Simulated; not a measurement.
# Fe2O3: from a starting cell to a relaxed one

The start is a generated cell, Fe2O3 placed in the corundum structure type. The cell and all atomic positions are relaxed at zero pressure with PBE (plane waves to 420 eV, PAW, scalar-relativistic). The first steps use a coarse 6×6×6 k-mesh.

The start:
```yaml
crystal:
  lattice:
    - [2.43470, 1.40568, 4.43047]
    - [-2.43470, 1.40568, 4.43047]
    - [0.00000, -2.81135, 4.43047]
  atoms:
    - { symbol: Fe, position: [0.35216, 0.35216, 0.35216] }
    - { symbol: Fe, position: [0.14784, 0.14784, 0.14784] }
    - { symbol: Fe, position: [0.64784, 0.64784, 0.64784] }
    - { symbol: Fe, position: [0.85216, 0.85216, 0.85216] }
    - { symbol: O, position: [0.55610, 0.94390, 0.25000] }
    - { symbol: O, position: [0.25000, 0.55610, 0.94390] }
    - { symbol: O, position: [0.94390, 0.25000, 0.55610] }
    - { symbol: O, position: [0.44390, 0.05610, 0.75000] }
    - { symbol: O, position: [0.75000, 0.44390, 0.05610] }
    - { symbol: O, position: [0.05610, 0.75000, 0.44390] }
```
Spin-polarised start, with parallel moments on Fe.

Task: How large is the pressure on the unrelaxed cell, and of which sign?

Result: -8 GPa (negative: the cell is under tension).

Task: What is the largest force in the starting geometry, and on which atom (counted from 1)?

Result: About 1.0 eV/Å, on Fe1, Fe2, Fe3, Fe4 (atoms numbered as listed).

Task: How much energy is released per atom?

Result: 0.03 eV/atom.

Task: How does the volume per atom move from start to end?

Result: -3.7 %, from 9.10 to 8.76 Å³/atom.

Task: What magnetic moments remain?

Result: Net 0.40 μB/atom, ferromagnetic.

Task: Write out the relaxed structure.

Result: 
Space group R-3c, hexagonal axes (No. 167); a = b = 4.773 Å, c = 13.313 Å, α = β = 90.00°, γ = 120.00°

| atom | site | symmetry | x | y | z |
|---|---|---|---|---|---|
| Fe | 12c | 3. | 0.0000 | 0.0000 | 0.1545 |
| O | 18e | .2 | 0.3131 | 0.3131 | 0.2500 |
(The calculation used a cell of 10 atoms; values per cell refer to that cell.)

The space group stays R-3c (No. 167) (the run could not lower it); the end is corundum type, with 10 atoms in the primitive magnetic cell. Final values are on a 12×12×12 k-mesh of the relaxed cell. Spin state reached: ferromagnetic (net 0.40 μB/atom), from parallel starting moments; other spin orders were not run from this start. Real Fe2O3 is an antiferromagnetic insulator. The d or f electrons are treated with no Hubbard U. A magnetic insulating state can be missed without it.

The run could not lose the symmetry of its start.
